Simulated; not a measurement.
According to DFT-PBEsol with PAW potentials, Ga$_{2}$PN in the trigonal phase (P3m1; Ga on 1a, Ga on 1c, P on 1a, N on 1c) relaxes to a = 3.503 Å, c = 5.843 Å. P has 4 nearest neighbours from 2.25 Å (tetrahedral); N has 4 nearest neighbours from 1.95 Å (tetrahedral). Its formation energy from the elements is -0.22 eV/atom, with no fitted shifts.

Electronic character: metallic (no gap). Gap from PBEsol with spin–orbit coupling: none (metallic).

An equation-of-state fit gives a bulk modulus of 111 GPa. The highest mode at Γ lies at 564 cm⁻¹.

The start of the workflow was typed in or built on a structure type; neither database checked (COD, Materials Project) lists it. Its standing as an ambient phase is unchecked. Symmetry was held in the PBEsol relaxation; its stability against distortions is not shown here. As this level gives no gap, phonon frequencies hold no LO–TO term and depend on the k-mesh and smearing (Fermi–Dirac, 0.1 eV here). The references are the lowest solids computed at this level, not always the standard phases (solids in place of the gases). Scalar-relativistic: spin–orbit coupling is off unless named, which matters more the heavier the elements.

Potentials: the later of the program's two PAW sets.
